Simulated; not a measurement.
Values for one crystal, relaxed and computed with plane-wave PAW PBEsol; other levels are named.

```yaml
volume_per_atom: 11.96 Å³
electronic_character: metallic (no gap)
zone_centre_stability: no imaginary mode at Γ
Elastic constants (relaxed ions, GPa): C11 = 328, C12 = 62.3, C44 = -25.7
highest_zone_centre_frequency: 128 cm⁻¹
Density of states at the Fermi level: 0.12 states/eV per atom (mean over ±0.08 eV)
mechanical_stability: unstable (C has a negative eigenvalue)
```

### Question
Which of these materials gives this?
A. CdO, CsCl type
B. Mg3SnO, anti-perovskite
C. YN, CsCl type
D. TeMo, CsCl type

### Answer
A, CdO, CsCl type

Space group Pm-3m (CsCl type). The start of the workflow was typed in or built on a structure type; neither database checked (COD, Materials Project) lists it. It is not the phase usual at ambient conditions (space group No. 225). The PBEsol relaxation kept the symmetry of its start. As this level gives no gap, shear constants depend on the k-mesh and smearing (Fermi–Dirac, 0.1 eV here). As this level gives no gap, phonon frequencies hold no LO–TO term and depend on the k-mesh and smearing (Fermi–Dirac, 0.1 eV here). Spin–orbit coupling is left out wherever it is not named.

Potentials: the earlier of the program's two PAW sets. The files were generated under PBE; for other functionals the program regenerates the frozen cores, and for LDA and PBEsol the local potential too.
